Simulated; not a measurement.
IrO₂ (rutile, P4_2/mnm) at seven volumes, the unnamed program at the r²SCAN level (PAW), shape and atoms relaxed at each. One row is withheld.

| V (Å³/atom) | P (GPa) |
|---|---|
| 9.656 | 34.06 |
| 9.974 | 20.77 |
| 10.292 | ? |
| 10.611 | 0.00 |
| 10.929 | -8.04 |
| 11.247 | -14.80 |
| 11.566 | -20.47 |

### Question
Fit the shown pressures and predict the withheld one.

### Answer
Third-order Birch–Murnaghan: P = (3/2)B₀(x^(7/2) − x^(5/2))[1 + (3/4)(B′ − 4)(x − 1)] with x = (V₀/V)^(2/3). Least squares on the six rows gives V₀ = 10.611 Å³/atom, B₀ = 290.3 GPa, B′ = 4.64. At V = 10.292, x = 1.0206 and P = 9.51 GPa. The run itself gave 9.52 GPa.

Symmetry was held in the r²SCAN relaxation. No spin polarisation was allowed. Scalar-relativistic: spin–orbit coupling is off unless named, which matters more the heavier the elements.

Potentials: the earlier of the program's two PAW sets. The files were generated under PBE; for other functionals the program regenerates the frozen cores, and for LDA and PBEsol the local potential too.
